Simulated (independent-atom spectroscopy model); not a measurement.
Calculated: angle-resolved photoelectron peak ratio of a uniform film on a substrate, with effective attenuation lengths from TPP-2M inelastic mean free paths (nominal band gaps) corrected for elastic scattering by the single-scattering albedo, Dirac-Hartree-Slater cross sections, magic-angle geometry in the dipole approximation. Angles are from the surface normal. Film Al (2.39 g/cm³) on GaN (6.15 g/cm³), photon energy 5414.7 eV, peaks Al 1s (film) and Ga 2s (substrate).

Attenuation lengths: 7.03 nm for the film peak in the film, 7.44 nm for the substrate peak in the film and 5.36 nm in the substrate.

**Question.** The model is R = R∞·[1 − exp(−d/(L_f cos θ))]/exp(−d/(L_s cos θ)), with L_f and L_s the lengths of the film and substrate peaks in the film, and R∞ = 1.377 the ratio of the two bulk signals. How thick is the film?

```csv
emission angle (°),film/substrate ratio
0,0.0989
10,0.101
20,0.105
30,0.115
40,0.130
45,0.142
50,0.157
55,0.177
```

**Answer.** d = 0.49 nm. At normal emission 1 − exp(−d/L_f) = 0.0673 and exp(−d/L_s) = 0.936, which gives R ≈ 0.0989.
